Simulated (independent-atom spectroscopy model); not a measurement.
Calculated for a thin film: kinematic factor at the mean atomic weight, Rutherford cross section in the laboratory frame with L'Ecuyer screening, area = atoms × cross section. Energy loss, isotope splitting and nuclear resonances are left out, resolution is ideal, and atoms about as light as the ion give no peak. Conditions: 1 MeV ⁴He ions, scattering angle 170°.

Question: Every element of the compound shows at least one peak. Which elements are present, and in what ratio?

| energy (keV) | relative intensity |
| --- | --- |
| 73 | 0.80 |
| 214 | 0.93 |
| 803 | 100.0 |

In this model the signal per atom, relative to the largest, is 0.00402 for the peak at 73, 0.0185 for the peak at 214, 1.00 for the peak at 803.

Answer: Li₄Ge₂B. Assignments: 73 Li, 214 B, 803 Ge. Intensity over signal per atom gives Li 0.80/0.00402 ≈ 200, B 0.93/0.0185 ≈ 50, Ge 100.0/1.00 ≈ 100, in the ratio 4 : 1 : 2.
